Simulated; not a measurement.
TiPbO3:
```
CELL_PARAMETERS angstrom
      3.84208     0.00000     0.00000
      0.00000     3.84208     0.00000
      0.00000     0.00000     4.48584
ATOMIC_POSITIONS crystal
  Ti 0.50000 0.50000 0.47500
  Pb 0.00000 0.00000 0.02357
  O  0.50000 0.50000 0.86316
  O  0.50000 0.00000 0.37213
  O  0.00000 0.50000 0.37213
```

Relaxed with r²SCAN. Special points in fractions of this cell's reciprocal vectors: Γ (0.000, 0.000, 0.000); X (0.000, 0.500, 0.000); M (0.500, 0.500, 0.000); Z (0.000, 0.000, 0.500); R (0.000, 0.500, 0.500); A (0.500, 0.500, 0.500).

Question: List the band energies nearest the valence-band maximum at these points for the unnamed program at the r²SCAN level (PAW).

Answer: In eV from the valence-band maximum; about four levels below and three above (degenerate sets whole), none deeper than 8.9 eV; points with the same levels are listed once.

```tsv
k	below	above
Γ	-2.55 -2.31 -1.47 -1.47	2.15 3.82 3.82
X	-2.50 -2.45 -2.38 0.00	3.43 3.50 3.73
M	-3.01 -3.01 -2.53 -2.16 -0.61	3.24 3.65 3.65
Z	-2.38 -1.46 -1.46 -1.03	2.15 3.16 4.17 4.17
R	-2.76 -2.18 -1.40 -0.94	3.31 3.80 4.23
A	-3.75 -1.24 -1.24 -0.63	3.42 3.42 4.02
```

Space group P4mm. Its axis ratio c/a = 1.17 departs by over 6 % from that of the usual cell of this phase: another minimum, or an error of the functional. The cell was relaxed with r²SCAN under the symmetry of its start; its stability against distortions is not shown here. The run is not spin-polarised. Scalar-relativistic: spin–orbit coupling is off unless named, which matters more the heavier the elements.

Potentials: the later of the program's two PAW sets.
